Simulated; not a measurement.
Method: PBE, scalar-relativistic; no spin polarisation; PAW, 600 eV, 10×10×10 k-mesh, Gaussian smearing of 0.05 eV. The datasets are the program's generated set soft_2.

A compound XSb has these computed properties.

| Item | Value |
| --- | --- |
| Space group | R-3m (No. 166) |
| Conventional cell | a = 4.798 Å, b = 4.798 Å, c = 11.781 Å, α = 90.00°, β = 90.00°, γ = 120.00° |
| Volume | 39.15 Å³/atom |
| Band gap | zero (semimetal) |
| Density of states at the Fermi level | about 0.05 states/(eV·atom) (so small a value isn't resolved on this mesh) |
| Bader charges | X 1.66; Sb -1.66 e |
| f electrons (orthogonalised atomic orbitals) | X 0.38 |
| Formation energy from the elements (0 K, uncorrected) | -1.23 eV/atom |
| Bulk modulus (Birch–Murnaghan) | 48 GPa |
| Pressure derivative B0′ | 4.0 |

Sites: X on 3b, Sb on 3a.

Which element is X?
A. Pa
B. Th
C. Ac
D. Ra

C. X is Ac, so the compound is AcSb.

This is a trial structure made by placing the elements on a prototype's sites, so it needn't be the stable form.

Spin–orbit coupling, which matters for such heavy elements, is left out.

Wall-clock times with 2 atoms in the input, where recorded: PBE fixed-volume relaxation (7 runs), 26 to 37 s each; PBE single point, 67 s. They ran on 2 threads (processor not recorded). The times give a sense of scale, and aren't a controlled comparison. The program was a development build.
